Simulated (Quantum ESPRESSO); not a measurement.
# Quadrupole interaction in MgSe (changed cell)

```
MgSe
1.0
    4.22147     0.00000     0.00000
   -2.11073     3.65590     0.00000
    0.00000     0.00000     6.81672
Mg Se
2 2
Cartesian
  2.11074   1.21863   3.39684
  0.00000   2.43727   6.80520
  2.11074   1.21863   5.93615
  0.00000   2.43727   2.52779
```
The cell was made here from a computed Materials Project entry: Se3 and its equivalents moved by 0.04 Å along (0.00, 0.00, -1.00), space group kept. The parent is MgSe in P6₃mc; whether this form has been observed was not checked. Stability against distortions was not tested.

Principal values are ordered |Vxx| ≤ |Vyy| ≤ |Vzz|, η = (Vxx − Vyy)/Vzz, and C_Q = eQVzz/h is given by its size. Cores are frozen. Mg had no test against all-electron runs.

Quadrupole moments taken as inputs (sizes, barn, from the tables of PySCF and pymatgen): ²⁵Mg 0.199.

### Question
What do the calculations give at each independent site (field gradients by a PBE PAW density (pw.x of a modified build of Quantum ESPRESSO, JTH datasets) with the all-electron reconstruction of Petrilli and co-workers, 20 Ha, k-mesh 6×6×4 through Γ)?

### Answer
```csv
site,site symmetry,Vzz (a.u.),η_Q,∣C_Q∣ (MHz)
"Mg (atoms 1, 2)",3m,-0.026,0.00,1.20 (²⁵Mg)
"Se (atoms 3, 4)",3m,under 0.02,–,–
```
